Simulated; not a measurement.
**BiF3-type PaPb₃**

Level of theory: DFT, PBEsol, scalar-relativistic, collinear spin; plane waves to 420 eV with PAW datasets, 8×8×8 k-mesh, Gaussian smearing of 0.05 eV; PAW files: the program's generated set soft_2.

```xyz
4
Lattice="0.0000 3.8438 3.8438 3.8438 0.0000 3.8438 3.8438 3.8438 0.0000" Properties=species:S:1:pos:R:3 pbc="T T T"
Pa    0.0000    0.0000    0.0000
Pb    3.8438    3.8438    3.8438
Pb    1.9219    1.9219    1.9219
Pb    5.7657    5.7657    5.7657
```

The structure was built from a prototype; whether the compound forms in it isn't claimed.

Magnetic state: ferromagnetic, site spin moments Pa 0.50 μB.

The cell is relaxed to zero pressure at this level.

The cell has space group Fm-3m (read at 0.01 Å). In it the stress is 0.06, 0.06, 0.06, 0.00, 0.00, 0.00 GPa and the largest force component 0.000 eV/Å. Each change below starts from this cell, without further relaxation. Stress is in GPa, positive in compression, in the order xx, yy, zz, yz, xz, xy; energies are counted from the cell above and are free energies with the smearing's entropy, which match forces and stress in a metal.

Question: One atom was moved along a Cartesian axis, and these forces appeared. Which atom, and about how far?
| atom | Fx (eV/Å) | Fy | Fz |
| --- | --- | --- | --- |
| Pa1 | 0.000 | 0.187 | 0.000 |
| Pb2 | 0.000 | 0.283 | 0.000 |
| Pb3 | 0.000 | -0.651 | 0.000 |
| Pb4 | 0.000 | 0.181 | 0.000 |

Answer: Atom 3 (Pb) is moved by 0.20 Å along y; the energy changes by 64.9 meV per cell.

Question: What stress follows from an engineering strain of -2 % in xz, atoms carried along?

Answer: 0.07, 0.11, 0.07, 0.00, 0.28, 0.00 GPa; the energy changes by 2.0 meV per cell.
The change of the stress over the strain gives a clamped-atom stiffness of about 13.9 GPa for this component.
In a harmonic crystal the energy would rise by V(½Cε² − σ₀ε), with σ₀ the stress of the unstrained cell, = 2.0 meV, which matches.

Spin–orbit coupling, which matters for such heavy elements, is left out. The run wasn't fully tested for a lower electronic state. Site moments are of spin, integrated over atomic spheres. Only parallel moments were tried, so the real magnetic order may be another.

Timing: 3 timed runs behind this (inputs of 4 atoms) took 34 to 50 s of wall time each, on 4 threads (processor not recorded). The program was a development build.
